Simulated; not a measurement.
A starting guess for PtSe$_{2}$:

```xyz
6
Lattice="6.2459 0.0000 0.0000 0.0000 6.2459 0.0000 0.0000 0.0000 4.0224" Properties=species:S:1:pos:R:3 pbc="T T T"
Pt     0.0000     0.0000     0.0000
Pt     3.1229     3.1229     2.0112
Se     1.9047     1.9047     0.0000
Se     5.0277     1.2182     2.0112
Se     1.2182     5.0277     2.0112
Se     4.3411     4.3411     0.0000
```

**Question.** What pressure and largest force component does DFT-PBEsol with PAW potentials find here?

**Answer.** -13.1 GPa and 0.44 eV/Å.

**Question.** Cell and atoms are relaxed under the start's symmetry. What changes?

**Answer.** The volume shrinks by 17.8 % and the energy changes by -237 meV/atom; space group P4_2/mnm. Structure at the end of this first relaxation, on a coarse k-mesh:
```xyz
6
Lattice="5.6960 0.0000 0.0000 0.0000 5.6960 0.0000 0.0000 0.0000 3.9733" Properties=species:S:1:pos:R:3 pbc="T T T"
Pt     0.0000     0.0000     0.0000
Pt     2.8480     2.8480     1.9866
Se     1.7651     1.7651     0.0000
Se     4.6131     1.0829     1.9866
Se     1.0829     4.6131     1.9866
Se     3.9309     3.9309     0.0000
```

The cell is a constructed one: a structure type filled with these elements; neither database checked (COD, Materials Project) lists it. COD files the formula under space group No. 164. Whether it is the stable phase at ambient conditions was not checked. Symmetry was held in the PBEsol (later HSE06) relaxation; its stability against distortions is not shown here. The run is not spin-polarised. Spin–orbit coupling is left out wherever it is not named.

Potentials: the later of the program's two PAW sets.
